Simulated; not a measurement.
The start is a relaxed Zr cell displaced along its unstable phonon at q = (0, 0, ½) of its primitive reciprocal cell (78i cm⁻¹), largest move 0.15 Å. The structure is fully relaxed (lattice and positions, P = 0) with PBE (plane waves to 420 eV, PAW, scalar-relativistic). The first steps use a coarse 12×12×6 k-mesh.

The start:
```yaml
crystal:
  lattice:
    - [3.01635, 0.00000, 0.00000]
    - [-1.50818, 2.61224, 0.00000]
    - [0.00000, 0.00000, 6.05771]
  atoms:
    - { symbol: Zr, position: [0.02871, 0.05742, 0.00000] }
    - { symbol: Zr, position: [0.97129, 0.94258, 0.50000] }
```

Task: Which atoms feel the largest initial force, and how large is it?

Result: 0.27 eV/Å, on Zr1, Zr2 (atoms numbered as listed).

Task: By how much does the energy per atom fall from start to end?

Result: 0.34 eV/atom.

Task: How does the volume change?

Result: -2.0 %, from 23.87 to 23.40 Å³/atom.

Task: How do the shortest distances between atoms change?

Result: The closest pairs of elements (up to four, under 3.6 Å), start → end: Zr–Zr 3.02 → 3.19 Å.

Task: Write out the relaxed structure.

Result: 
Space group P6₃/mmc (No. 194); a = b = 3.232 Å, c = 5.174 Å, α = β = 90.00°, γ = 120.00°

```tsv
atom	site	symmetry	x	y	z
Zr	2c	-6m2	0.3333	0.6667	0.2500
```

Final values are on a 17×17×9 k-mesh of the relaxed cell. No spin polarisation in the result.

The run could not lose the symmetry of its start.

Of the parent cell (P6/mmm (No. 191)): it is a generated cell of Zr: the first start was made by placing the elements on the sites of a structure type, and the end was not matched to a known phase here, so it may be hypothetical. Known forms of Zr include space group No. 194.
